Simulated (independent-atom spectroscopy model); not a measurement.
## Angle-resolved photoemission from 0.35 nm Ni on Al₂O₃

Simulated: angle-resolved photoelectron peak ratio of a uniform film on a substrate, with effective attenuation lengths from TPP-2M inelastic mean free paths (nominal band gaps) corrected for elastic scattering by the single-scattering albedo, Dirac-Hartree-Slater cross sections, magic-angle geometry in the dipole approximation. Angles are from the surface normal. Film Ni (8.31 g/cm³) on Al₂O₃ (3.95 g/cm³), photon energy 1486.7 eV, peaks Ni 2p3/2 (film) and O 1s (substrate).

Attenuation lengths: 0.850 nm for the film peak in the film, 1.20 nm for the substrate peak in the film and 2.06 nm in the substrate.

The ratio is R = R∞·[1 − exp(−d/(L_f cos θ))]/exp(−d/(L_s cos θ)), with L_f and L_s the first two lengths and R∞ = 2.448 the ratio of the bulk signals, which holds the third.

```
emission angle (°)  film/substrate ratio
                 0                  1.11
                10                  1.13
                20                  1.19
                30                  1.30
                40                  1.49
                45                  1.63
                50                  1.82
                55                  2.09
```
